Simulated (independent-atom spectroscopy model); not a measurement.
## X-ray reflectivity of CoSi₂ / SiC

Model calculation of the specular X-ray reflectivity by Parratt recursion with Névot-Croce roughness and Henke factors; no beam divergence or background; θ is the grazing angle of incidence, not 2θ. Photon energy 10000 eV; layers from the top.

```csv
layer,density (g/cm³),thickness (nm),roughness of its top (nm)
CoSi₂,4.56,33,0.82
SiC,3.21,substrate,0.54
```

| θ (°) | log₁₀ R |
| --- | --- |
| 0.07 | -0.01 |
| 0.09 | -0.02 |
| 0.11 | -0.02 |
| 0.13 | -0.03 |
| 0.15 | -0.04 |
| 0.17 | -0.05 |
| 0.19 | -0.06 |
| 0.21 | -0.08 |
| 0.23 | -0.14 |
| 0.25 | -0.37 |
| 0.27 | -0.99 |
| 0.29 | -0.93 |
| 0.31 | -1.29 |
| 0.33 | -1.71 |
| 0.35 | -1.55 |
| 0.37 | -1.61 |
| 0.39 | -1.98 |
| 0.41 | -2.29 |
| 0.43 | -2.11 |
| 0.45 | -2.08 |
| 0.47 | -2.31 |
| 0.49 | -2.71 |
| 0.51 | -2.72 |
| 0.53 | -2.53 |
| 0.55 | -2.57 |
| 0.57 | -2.85 |
| 0.59 | -3.23 |
| 0.61 | -3.12 |
| 0.63 | -2.94 |
| 0.65 | -2.99 |
| 0.67 | -3.29 |
| 0.69 | -3.68 |
| 0.71 | -3.53 |
| 0.73 | -3.32 |
| 0.75 | -3.36 |
| 0.77 | -3.65 |
| 0.79 | -4.09 |
| 0.81 | -3.95 |
| 0.83 | -3.70 |
| 0.85 | -3.70 |
| 0.87 | -3.96 |
| 0.89 | -4.46 |
| 0.91 | -4.41 |
| 0.93 | -4.08 |
| 0.95 | -4.03 |
| 0.97 | -4.25 |
| 0.99 | -4.77 |
| 1.01 | -4.91 |
| 1.03 | -4.49 |
| 1.05 | -4.36 |

The reflectivity stays below one half from 0.25° on. Away from its ends the grid shows 9 minima deeper than 0.02 in log₁₀ R, and log₁₀ R is -4.4 at 1.05°.
